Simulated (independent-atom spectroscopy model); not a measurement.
Calculated: specular X-ray reflectivity by Parratt recursion with Névot-Croce roughness and Henke factors; no beam divergence or background; θ is the grazing angle of incidence, not 2θ. Photon energy 17479.3 eV (λ = 0.7093 Å).

Q: A film of IrO₂ lies on MgO (density 3.58 g/cm³, roughness 1 nm). What thickness, density and surface roughness give this curve?

```tsv
θ (°)	log₁₀ R
0.06	-0.03
0.07	-0.03
0.08	-0.03
0.09	-0.04
0.1	-0.05
0.11	-0.05
0.12	-0.06
0.13	-0.07
0.14	-0.08
0.15	-0.09
0.16	-0.10
0.17	-0.13
0.18	-0.16
0.19	-0.21
0.2	-0.35
0.21	-0.63
0.22	-0.74
0.23	-1.03
0.24	-1.28
0.25	-1.17
0.26	-1.30
0.27	-1.70
0.28	-1.81
0.29	-1.61
0.3	-1.65
0.31	-1.95
0.32	-2.34
0.33	-2.18
0.34	-2.01
0.35	-2.07
0.36	-2.38
0.37	-2.77
0.38	-2.63
0.39	-2.42
0.4	-2.43
0.41	-2.66
0.42	-3.07
0.43	-3.14
0.44	-2.88
0.45	-2.79
```

A: The curve was made with thickness 32.6 nm, density 11.07 g/cm³ and roughness 0.83 nm. In a fit the fringe spacing fixes the thickness, the fringe contrast, and the critical angle where the film's is the higher one, the density, and the decay at high angle the roughness. Three successive clear minima on this grid, from 0.32° to 0.43°, give λ/(2Δsin θ) ≈ 37 nm without a refraction correction.
